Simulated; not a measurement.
Input file for the program:

Input:
```yaml
crystal:
  lattice:
    - [5.7959450889, 0.0, 0.0]
    - [0.0, 8.0964224259, 0.0]
    - [0.0, 0.0, 5.678261677]
  atoms:
    - { symbol: La, position: [0.9560829515, 0.25, 0.010915029] }
    - { symbol: La, position: [0.0439170485, 0.75, 0.989084971] }
    - { symbol: La, position: [0.5439170485, 0.75, 0.510915029] }
    - { symbol: La, position: [0.4560829515, 0.25, 0.489084971] }
    - { symbol: O, position: [0.2958744381, 0.9478691785, 0.70424348] }
    - { symbol: O, position: [0.7041255619, 0.4478691785, 0.29575652] }
    - { symbol: O, position: [0.2041255619, 0.0521308215, 0.20424348] }
    - { symbol: O, position: [0.7958744381, 0.5521308215, 0.79575652] }
    - { symbol: O, position: [0.7041255619, 0.0521308215, 0.29575652] }
    - { symbol: O, position: [0.2958744381, 0.5521308215, 0.70424348] }
    - { symbol: O, position: [0.7958744381, 0.9478691785, 0.79575652] }
    - { symbol: O, position: [0.2041255619, 0.4478691785, 0.20424348] }
    - { symbol: Sc, position: [0.5, 0.0, 0.0] }
    - { symbol: Sc, position: [0.5, 0.5, 0.0] }
    - { symbol: Sc, position: [0.0, 0.0, 0.5] }
    - { symbol: Sc, position: [0.0, 0.5, 0.5] }
    - { symbol: O, position: [0.5321595291, 0.25, 0.9020255576] }
    - { symbol: O, position: [0.4678404709, 0.75, 0.0979744424] }
    - { symbol: O, position: [0.9678404709, 0.75, 0.4020255576] }
    - { symbol: O, position: [0.0321595291, 0.25, 0.5979744424] }
kpoints:
  mp_grid: { grid: [5, 4, 5] }
hamiltonian:
  xc: r2scan
  pseudopotentials: { kind: paw }
scf:
  occupations: { method: fixed }
phonons:
  method: dfpt
  response_accuracy: low
  eigenvectors: true
  rigid_motions: translations
  dielectric: true
```

Output (shortened):

```
Pseudopotential: La, paw, valence charge 11
Pseudopotential: O, paw, valence charge 6
Pseudopotential: Sc, paw, valence charge 11
Functional definition: r2SCAN
Crystal: 20 atoms, lattice volume = 266.460 Å³
Basis set: ecut = 500 eV, 6769 PW (Γ), exchange–correlation on 384×480×384 points (512 copies of the dense FFT grid, shifted against one another)
Bands: 100, of which v1, the nominal top of the filled ones, is band 80 counted from 1 (79 counted from 0)
Symmetry: 8 space group operations
k-points: 51 of 100 (irreducible under 1 space group operation, time reversal used)
SCF 1 converged in 11 iterations: F = -40489.599438 eV  dr2 = 1.48e-12
SCF converged after 11 iterations
Free energy (F): -40489.599438 eV
Harris-Foulkes:  -40489.599438 eV  (|F-HF|=1.46e-11)
Internal energy: -40489.599438 eV  (E = F + TS)
E sigma→0 (E₀):  -40489.599438 eV
Fermi energy:    9.661601 eV
--- Per-component energies (eV) ---
  E_band       = -571.412645
  E_kinetic    = 3950.398642
  E_local      = -7768.895474  (includes V_loc(G=0)·N_el)
  E_nonlocal   = 1254.980185
  E_hartree    = 2759.960477
  E_xc         = -1832.431701
  E_vxc        = -2507.495987  (∫ρ·V_xc dr)
  E_paw        = -27522.233436  (= ΣΔE_a)
  E_vpaw       = -1173.143575  (= ΣTr[D̂ρ^β])
  E_aug_tail   = 0.012372  (compensation charges beyond the density's cutoff)
  E_vtau       = 152.810294  (kinetic-family band-sum trace: ∫τ·v_τ [+ j·A + Jᵃ·Aᵃ] dr)
  E_ewald      = -11330.327294
  E_core_change = -1.063209  (= ΣΔE_core)
  E_smearing   =  0.000000  (= −TS)
  E_closure    = 0.000000  (closes the sum)
  Σ components = -40489.599438   (vs F -40489.599438, Δ=0.00e0)
--- Band table (eV; the first three rows and the last of 51) ---
  k-point 0: bands = ["-38.9635", "-38.9606", "-38.9580", "-38.9553", "-21.0872", "-21.0557", "-20.9907", "-20.9589", "-16.8517", "-16.8165", "-16.8155", "-16.8128", "-16.8102", "-16.7849", "-16.6908", "-16.6661", "-16.6642", "-16.6623", "-16.6567", …
  k-point 1: bands = ["-38.9629", "-38.9601", "-38.9585", "-38.9558", "-21.0792", "-21.0462", "-21.0003", "-20.9670", "-16.8451", "-16.8165", "-16.8024", "-16.7993", "-16.7978", "-16.7786", "-16.6974", "-16.6781", "-16.6777", "-16.6763", "-16.6585", …
  k-point 2: bands = ["-38.9616", "-38.9599", "-38.9588", "-38.9571", "-21.0576", "-21.0326", "-21.0140", "-20.9889", "-16.8340", "-16.8248", "-16.7692", "-16.7651", "-16.7574", "-16.7540", "-16.7227", "-16.7140", "-16.7133", "-16.7105", "-16.6596", …
  k-point 50: bands = ["-38.9610", "-38.9596", "-38.9590", "-38.9577", "-21.0496", "-21.0263", "-21.0210", "-20.9975", "-16.8186", "-16.8069", "-16.8043", "-16.7807", "-16.7709", "-16.7539", "-16.7194", "-16.7107", "-16.6976", "-16.6777", "-16.6752", …
--- Phonons (Γ-DFPT): 12 representative perturbations + reference, on 51 of 100 k-points (Σ response iterations 95) ---
  ASR residual: 4.759e-4 → 0.000e0 eV/Å²; symmetrization residual: 1.878e-4 eV/Å²
  ASR residual per site (eV/Å²): 3.15e-4 3.15e-4 3.15e-4 3.15e-4 2.70e-4 2.70e-4 2.70e-4 2.70e-4 2.70e-4 2.70e-4 2.70e-4 2.70e-4 4.00e-4 4.00e-4 4.00e-4 4.00e-4 4.76e-4 4.76e-4 4.76e-4 4.76e-4
  Γ frequencies (cm⁻¹): 0.00 0.00 0.00 91.67 101.72 105.24 106.67 111.69 119.18 123.25 138.09 144.07 149.08 158.03 162.55 167.47 169.84 186.53 197.24 215.03 225.61 229.40 247.89 252.34 275.00 276.90 276.95 285.97 292.11 308.52 311.27 312.57 321.31 322.57 …
  ε∞ (high-frequency dielectric tensor):
        4.632401     0.000000     0.000000
        0.000000     4.539540     0.000000
        0.000000     0.000000     4.714702
  ε⁰ (static dielectric tensor: ions relaxed, cell fixed):
       28.729213     0.000000     0.000000
        0.000000    30.248320     0.000000
        0.000000     0.000000    30.874799
  ε⁰ − ε∞ (ionic part):
       24.096812     0.000000     0.000000
        0.000000    25.708780     0.000000
        0.000000     0.000000    26.160097
  softest optical mode at Γ: 91.67 cm⁻¹; the repairs (sum rule, projections) moved no ω² at Γ by more than (14.22 cm⁻¹)²
  Born effective charges Z* (e; rows j = field, columns β = displacement):
    site 0:
         4.17155    0.00000    0.13644
         0.00000    3.93830    0.00000
         0.33128    0.00000    4.40384
    site 1:
         4.17155    0.00000    0.13644
         0.00000    3.93830    0.00000
         0.33128    0.00000    4.40384
    site 2:
         4.17155    0.00000   -0.13644
         0.00000    3.93830    0.00000
        -0.33128    0.00000    4.40384
    site 3:
         4.17155    0.00000   -0.13644
         0.00000    3.93830    0.00000
        -0.33128    0.00000    4.40384
    site 4:
        -2.94180    0.17126   -0.40431
         0.23285   -2.36186   -0.03952
        -0.38808   -0.02949   -2.84000
    site 5:
        -2.94180   -0.17126   -0.40431
        -0.23285   -2.36186    0.03952
        -0.38808    0.02949   -2.84000
    site 6:
        -2.94180    0.17126    0.40431
         0.23285   -2.36186    0.03952
         0.38808    0.02949   -2.84000
    site 7:
        -2.94180   -0.17126    0.40431
        -0.23285   -2.36186   -0.03952
         0.38808   -0.02949   -2.84000
    site 8:
        -2.94180    0.17126   -0.40431
         0.23285   -2.36186   -0.03952
        -0.38808   -0.02949   -2.84000
    site 9:
        -2.94180   -0.17126   -0.40431
        -0.23285   -2.36186    0.03952
        -0.38808    0.02949   -2.84000
    site 10:
        -2.94180    0.17126    0.40431
         0.23285   -2.36186    0.03952
         0.38808    0.02949   -2.84000
    site 11:
        -2.94180   -0.17126    0.40431
        -0.23285   -2.36186   -0.03952
         0.38808   -0.02949   -2.84000
    site 12:
         3.97792    0.17596   -0.14130
         0.08709    3.99262    0.17000
        -0.08691    0.05708    4.04083
    site 13:
         3.97792   -0.17596   -0.14130
        -0.08709    3.99262   -0.17000
        -0.08691   -0.05708    4.04083
    site 14:
         3.97792    0.17596    0.14130
         0.08709    3.99262   -0.17000
         0.08691   -0.05708    4.04083
    site 15:
         3.97792   -0.17596    0.14130
        -0.08709    3.99262    0.17000
         0.08691    0.05708    4.04083
    site 16:
        -2.26588    0.00000   -0.30790
         0.00000   -3.20719    0.00000
        -0.33842    0.00000   -2.76468
    site 17:
        -2.26588    0.00000   -0.30790
         0.00000   -3.20719    0.00000
        -0.33842    0.00000   -2.76468
    site 18:
        -2.26588    0.00000    0.30790
         0.00000   -3.20719    0.00000
         0.33842    0.00000   -2.76468
    site 19:
        -2.26588    0.00000    0.30790
         0.00000   -3.20719    0.00000
         0.33842    0.00000   -2.76468
  Z* charge neutrality: 3.289e-5 e pre-enforcement
  k-mesh period / interband length: 29.0 Å / 1.25 Å = 23.12 at k = (0.0000, 0.0000, 0.0000), direct gap 4.497 eV — 14 or more, which is no proof of convergence
  optical modes at Γ without the LO–TO term, one row a degenerate level:
      ω (cm⁻¹)  modes    IR ((D/Å)²/amu)
         91.67      1             0.0000
        101.72      1             0.0000
        105.24      1             1.8351
        106.67      1             1.3485
        111.69      1             0.0000
        119.18      1             0.0000
        123.25      1             0.0000
        138.09      1            36.3621
        144.07      1             0.0000
        149.08      1             0.0000
        158.03      1            46.2941
        162.55      1             0.0000
        167.47      1            45.6699
        169.84      1             0.0000
        186.53      1             3.3909
        197.24      1             0.0000
        215.03      1             0.0000
        225.61      1             1.4961
        229.40      1             0.0000
        247.89      1             0.0000
        252.34      1             4.2497
        275.00      1            33.1650
        276.90      1            24.6762
        276.95      1             0.0000
        285.97      1             0.0000
        292.11      1            39.7529
        308.52      1             0.0000
        311.27      1            54.0776
        312.57      1             6.1928
        321.31      1            54.5089
        322.57      1            58.7558
        323.53      1             0.0000
        338.37      1             0.0000
        346.14      1             0.0000
        353.40      1             0.0000
        353.53      1            33.0936
        357.68      1            10.1589
        382.54      1             2.6667
        401.40      1             0.0000
        405.92      1             0.0000
        410.81      1             0.0000
        414.00      1             5.2461
        440.03      1             0.1229
        447.14      1             0.0000
        458.43      1             0.0007
        470.48      1             0.0000
        470.75      1            27.0877
        474.72      1             0.0000
        476.91      1            23.6860
        477.38      1             0.0000
        479.31      1             0.0000
        492.80      1             0.0000
        501.31      1            14.8310
        530.46      1             1.1794
        611.71      1             0.0000
        650.66      1             0.0000
        669.13      1             0.0000
  optical modes at Γ + LO–TO along q̂ = [1.0000, 0.0000, 0.0000]:
      ω (cm⁻¹)  modes    IR ((D/Å)²/amu)
         91.67      1             0.0000
        101.72      1             0.0000
        106.67      1             1.3485
        107.07      1             0.0272
        111.69      1             0.0000
        119.18      1             0.0000
        123.25      1             0.0000
        138.09      1            36.3621
        144.07      1             0.0000
        149.08      1             0.0000
        158.03      1            46.2941
        162.55      1             0.0000
        169.84      1             0.0000
        186.53      1             3.3909
        197.24      1             0.0000
        208.33      1             1.2294
        215.03      1             0.0000
        227.92      1             0.2185
        229.40      1             0.0000
        247.89      1             0.0000
        252.34      1             4.2497
        276.90      1            24.6762
        276.95      1             0.0000
        285.97      1             0.0000
        291.81      1             0.5684
        292.11      1            39.7529
        308.52      1             0.0000
        311.27      1            54.0776
        313.58      1             0.0187
        322.57      1            58.7558
        323.53      1             0.0000
        338.37      1             0.0000
        346.14      1             0.0000
        353.40      1             0.0000
        353.53      1            33.0936
        357.68      1            10.1589
        382.54      1             2.6667
        401.40      1             0.0000
        404.56      1             2.8095
        405.92      1             0.0000
        410.81      1             0.0000
        438.42      1             6.0403
        440.03      1             0.1229
        447.14      1             0.0000
        458.43      1             0.0007
        470.48      1             0.0000
        474.72      1             0.0000
        476.91      1            23.6860
        477.38      1             0.0000
        479.31      1             0.0000
        492.80      1             0.0000
        501.31      1            14.8310
        528.72      1             0.9372
        611.71      1             0.0000
        648.10      1           164.5318
        650.66      1             0.0000
        669.13      1             0.0000
  optical modes at Γ + LO–TO along q̂ = [0.0000, 1.0000, 0.0000]:
      ω (cm⁻¹)  modes    IR ((D/Å)²/amu)
         91.67      1             0.0000
        101.72      1             0.0000
        105.24      1             1.8351
        106.67      1             1.3485
        111.69      1             0.0000
        119.18      1             0.0000
        123.25      1             0.0000
        144.07      1             0.0000
        149.08      1             0.0000
        158.03      1            46.2941
        162.55      1             0.0000
        167.47      1            45.6699
        169.84      1             0.0000
        174.99      1             0.6504
        197.24      1             0.0000
        197.74      1             1.0365
        215.03      1             0.0000
        225.61      1             1.4961
        229.40      1             0.0000
        247.89      1             0.0000
        252.34      1             4.2497
        275.00      1            33.1650
        276.90      1            24.6762
        276.95      1             0.0000
        285.97      1             0.0000
        300.13      1             0.1093
        308.52      1             0.0000
        312.57      1             6.1928
        321.31      1            54.5089
        322.57      1            58.7558
        323.53      1             0.0000
        338.37      1             0.0000
        346.14      1             0.0000
        352.19      1             0.4150
        353.40      1             0.0000
        353.53      1            33.0936
        382.54      1             2.6667
        401.40      1             0.0000
        405.92      1             0.0000
        410.81      1             0.0000
        414.00      1             5.2461
        440.03      1             0.1229
        441.45      1             9.2276
        447.14      1             0.0000
        458.43      1             0.0003
        470.48      1             0.0000
        470.75      1            27.0877
        474.72      1             0.0000
        477.38      1             0.0000
        479.31      1             0.0000
        492.80      1             0.0000
        501.31      1            14.8310
        530.46      1             1.1794
        611.71      1             0.0000
        638.72      1           155.9899
        650.66      1             0.0000
        669.13      1             0.0000
  optical modes at Γ + LO–TO along q̂ = [0.0000, 0.0000, 1.0000]:
      ω (cm⁻¹)  modes    IR ((D/Å)²/amu)
         91.67      1             0.0000
        101.72      1             0.0000
        105.24      1             1.8351
        107.81      1             0.0151
        111.69      1             0.0000
        119.18      1             0.0000
        123.25      1             0.0000
        138.09      1            36.3621
        144.07      1             0.0000
        149.08      1             0.0000
        162.55      1             0.0000
        167.47      1            45.6699
        169.84      1             0.0000
        186.53      1             3.3909
        197.24      1             0.0000
        202.95      1             1.5371
        215.03      1             0.0000
        225.61      1             1.4961
        229.40      1             0.0000
        247.89      1             0.0000
        254.63      1             0.1024
        275.00      1            33.1650
        276.95      1             0.0000
        285.97      1             0.0000
        289.62      1             0.5222
        292.11      1            39.7529
        308.52      1             0.0000
        311.27      1            54.0776
        312.57      1             6.1928
        321.31      1            54.5089
        323.53      1             0.0000
        338.37      1             0.0000
        343.31      1             0.3519
        346.14      1             0.0000
        353.40      1             0.0000
        357.68      1            10.1589
        381.42      1             0.0927
        401.40      1             0.0000
        405.92      1             0.0000
        410.81      1             0.0000
        414.00      1             5.2461
        439.87      1             0.0552
        447.14      1             0.0000
        458.43      1             0.0007
        470.48      1             0.0000
        470.75      1            27.0877
        474.72      1             0.0000
        476.91      1            23.6860
        477.38      1             0.0000
        478.30      1             8.9164
        479.31      1             0.0000
        492.80      1             0.0000
        530.46      1             1.1794
        611.71      1             0.0000
        650.66      1             0.0000
        652.47      1           174.4457
        669.13      1             0.0000
```

Cost: around 4 core-hours (rough) on shared cores.

Space group Pnma. The cell was relaxed with r²SCAN under the symmetry of its start. No spin polarisation was allowed. Scalar-relativistic: spin–orbit coupling is off unless named, which matters more the heavier the elements.

Potentials: the later of the program's two PAW sets.

The program is a plane-wave DFT code.
